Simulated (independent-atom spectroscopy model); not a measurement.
**Angle-resolved photoemission from 1.8 nm Cr on InP**

Calculated: angle-resolved photoelectron peak ratio of a uniform film on a substrate, with effective attenuation lengths from TPP-2M inelastic mean free paths (nominal band gaps) corrected for elastic scattering by the single-scattering albedo, Dirac-Hartree-Slater cross sections, magic-angle geometry in the dipole approximation. Angles are from the surface normal. Film Cr (6.46 g/cm³) on InP (4.81 g/cm³), photon energy 1486.7 eV, peaks Cr 2p3/2 (film) and In 3d5/2 (substrate).

Attenuation lengths: 1.33 nm for the film peak in the film, 1.50 nm for the substrate peak in the film and 1.98 nm in the substrate.

The ratio is R = R∞·[1 − exp(−d/(L_f cos θ))]/exp(−d/(L_s cos θ)), with L_f and L_s the first two lengths and R∞ = 1.474 the ratio of the bulk signals, which holds the third.

| emission angle (°) | film/substrate ratio |
| --- | --- |
| 0 | 3.63 |
| 10 | 3.73 |
| 20 | 4.04 |
| 30 | 4.67 |
| 40 | 5.87 |
| 45 | 6.88 |
| 50 | 8.40 |
| 55 | 10.9 |
